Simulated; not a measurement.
A starting guess for Si:

```xyz
6
Lattice="1.9200 1.1085 9.4060 -1.9200 1.1085 9.4060 0.0000 -2.2170 9.4060" Properties=species:S:1:pos:R:3 pbc="T T T"
Si     0.0000     0.0000    20.7717
Si     0.0000     0.0000    23.1232
Si     0.0000     0.0000     5.0950
Si     0.0000     0.0000     7.4465
Si     0.0000     0.0000    27.0424
Si     0.0000     0.0000     1.1758
```

Question: What pressure and largest force component does r²SCAN in a plane-wave PAW code find here?

Answer: 0.7 GPa and 0.12 eV/Å.

Question: Cell and atoms are relaxed under the start's symmetry. What changes?

Answer: The volume grows by 0.7 % and the energy changes by -1 meV/atom; space group R-3m. Structure at the end of this first relaxation, on a coarse k-mesh:
```xyz
6
Lattice="1.9192 1.1081 9.4803 -1.9192 1.1081 9.4803 0.0000 -2.2162 9.4803" Properties=species:S:1:pos:R:3 pbc="T T T"
Si     0.0000     0.0000    20.9297
Si     0.0000     0.0000    23.3026
Si     0.0000     0.0000     5.1384
Si     0.0000     0.0000     7.5113
Si     0.0000     0.0000    27.2643
Si     0.0000     0.0000     1.1766
```

The start of the workflow was typed in or built on a structure type; neither database checked (COD, Materials Project) lists it. It is not the phase usual at ambient conditions (space group No. 227). The cell was relaxed with r²SCAN under the symmetry of its start; whether a distortion lowers the energy is not shown.

Potentials: the later of the program's two PAW sets.
